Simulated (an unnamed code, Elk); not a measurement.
Core holes on Cs in elemental Cs

```
CELL_PARAMETERS angstrom
6.15431 0.00000 0.00000
0.00000 6.15431 0.00000
0.00000 0.00000 6.15431
ATOMIC_POSITIONS crystal
Cs 0.00000 0.00000 0.00000
Cs 0.50000 0.50000 0.50000
```

The cell is held at a set volume and isn't relaxed, so it needn't be at zero pressure.

All numbers are PBEsol results (scalar-relativistic) from Elk 11.2.3 (with local patches), with a Γ-centred 4×4×4 k mesh, Fermi–Dirac smearing of 0.082 eV, R·Kmax = 7, lmax = 8, sphere radii Cs 3.08 bohr, no spin polarisation. Methods: all-electron APW+lo with Dirac cores.

Spin–orbit coupling is left out of the bands (the Dirac cores keep it), which matters for the heavy atoms. Elk's basis wasn't converged run by run.

Part or all of an electron is taken from a core state of atom 1 (Cs) and put into the lowest empty bands, so the cell stays neutral. The hole repeats at 6.2 Å and is shared by both spins, which makes its energy higher than that of a spin-polarised hole, most of all for deep s shells.

```
         hole  ground-state level below the Fermi level (eV)  ΔE per electron (eV)  level below the new Fermi level (eV)  valence charge drawn into the sphere (e)
0.50 in 3p3/2                                         956.71                966.40                                976.48                                         ?
1.00 in 3p3/2                                         956.71                976.34                                996.26                                     0.476
1.00 in 3p1/2                                        1024.16               1044.79                               1065.74                                     0.477
```

(1) What belongs in the row "0.50 in 3p3/2", column "valence charge drawn into the sphere (e)"?

(2) Which two entries should agree by Slater's transition-state argument, and do they?

(3) What spin–orbit splitting do the two whole holes give?

(4) What does the unnamed code give on PAW files with a hole dataset, in the same cell and mesh (cutoff 420 eV, files made under PBE, valence without spin)?

(5) Replace the atom by Ba (the equivalent core). How alike is the screening?

## Answers

(1) 0.219.

(2) The level at half a hole and the energy of the whole hole: 976.48 against 976.34 eV, a difference of 0.14 eV. The whole hole costs 19.6 eV more than the depth of the ground-state level.

(3) 68.46 eV, against 67.46 eV between the ground-state levels.

(4) 3p 998.21 eV. For p, d and f shells these are weighted means of the spin–orbit lines, which lie above the line of higher j. 

(5) The sphere gains 0.488 e over the ground state, against 0.476 e of valence charge with the whole hole.

Wall times with 2 atoms in the input: unnamed code, 5.3 s, on one thread of Arm Neoverse V2. The hosts were shared with other jobs. The unnamed code was a development build.
